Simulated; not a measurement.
With the unnamed program at the r²SCAN level (PAW), TiO2 in the monoclinic phase (P2_1/c; Ti on 4e, O on 4e, O on 4e) relaxes to a = 4.804 Å, b = 4.867 Å, c = 5.041 Å, β = 99.9°. Its formation energy from the elements is -3.25 eV/atom, with no fitted shifts.

It is gapped at this level: 2.70 eV (indirect). HSE06 on the same cell gives 3.84 eV. Electrons at the band edge weigh 1.6, 1.6, 13 mₑ (principal values).

The elastic constants imply a Debye temperature near 723 K. Born charges are Ti +5.46, O -2.83 to -2.63 e. Without the LO–TO term the highest mode at Γ lies at 795 cm⁻¹. Bader charges are Ti +2.34, O -1.21 to -1.13 e.

The first step of the workflow began from a Materials Project structure, measured or hypothetical; the Crystallography Open Database files this formula in space group No. 14, but the cells were not matched. It is not the phase usual at ambient conditions (space group No. 61, 136, 141). Symmetry was held in the r²SCAN relaxation; its stability against distortions is not shown here. The run is not spin-polarised. The references are the lowest solids computed at this level, not always the standard phases (solids in place of the gases).

Potentials: the earlier of the program's two PAW sets. The files were generated under PBE; for other functionals the program regenerates the frozen cores, and for LDA and PBEsol the local potential too.
